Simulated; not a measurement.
NaNbO3 (cubic perovskite), scan of one atom of the cell

NaNbO3 (cubic perovskite)

```yaml
crystal:
  lattice:
    - [3.94425, 0.00000, 0.00000]
    - [0.00000, 3.94425, 0.00000]
    - [0.00000, 0.00000, 3.94425]
  atoms:
    - { symbol: Na, position: [0.00000, 0.00000, 0.00000] }
    - { symbol: Nb, position: [0.50000, 0.50000, 0.50000] }
    - { symbol: O, position: [0.00000, 0.50000, 0.50000] }
    - { symbol: O, position: [0.50000, 0.50000, 0.00000] }
    - { symbol: O, position: [0.50000, 0.00000, 0.50000] }
```

In each cell atom 3 (O, nearest neighbour Nb at 1.972 Å; its periodic images, 3.9 Å or more away, move with it) moves by s·(0.577, 0.577, 0.577) (along Cartesian [111]), the rest being held.

Calculation: PBEsol (plane waves to 420 eV, PAW, scalar-relativistic). k mesh 7×7×7 (Γ-centred), Fermi-Dirac smearing 0.05 eV. E stands for the smeared free energy. Stress and pressure are positive under compression. Left out: 2 of 11 points, with atoms too close for the PAW data. F∥ is the force on the atom along that direction. F⊥ is the part of the force across the line. NaNbO3 is run without spin polarisation. NaNbO3 was relaxed with its symmetry unable to fall. This is a high-temperature form of NaNbO3. ΔE is measured from the undisplaced structure.

| s (Å) | ΔE (eV/cell) | |F⊥| (eV/Å) | P (GPa) | F∥ (eV/Å) |
|---|---|---|---|---|
| -0.472 | 0.751 | 3.423 | 6.7 | 3.519 |
| -0.354 | 0.399 | 2.178 | 3.8 | 2.453 |
| -0.236 | 0.168 | 1.221 | 1.7 | 1.499 |
| -0.118 | 0.040 | 0.530 | 0.4 | 0.689 |
| 0.000 | 0.000 | 0.000 | 0.0 | 0.000 |
| 0.118 | 0.040 | 0.530 | 0.4 | -0.689 |
| 0.236 | 0.168 | 1.221 | 1.7 | -1.499 |
| 0.354 | 0.399 | 2.178 | 3.8 | -2.453 |
| 0.472 | 0.751 | 3.423 | 6.7 | -3.519 |

Key numbers:

* **Energy at s = 0.472 Å**: 751 meV/cell
* **Force along the line at s = -0.472 Å**: 3.52 eV/Å
* **Symmetry of the curve**: even: the same for both signs
* **Shape of the curve**: a single well with its minimum at or next to zero displacement
* **Force constant k = d²E/ds² at s = 0 (finite differences)**: 5.67 eV/Å²
* **Harmonic estimate at the end of the scan**: ½ks² = 632 meV/cell against the computed 751 meV/cell, so the well is stiffer than harmonic there

The 11 points together took about 90 core-seconds (a rough figure).

(For displaced atoms, the force is minus the slope of the energy, and its curvature is a force constant, which sets phonon frequencies.)
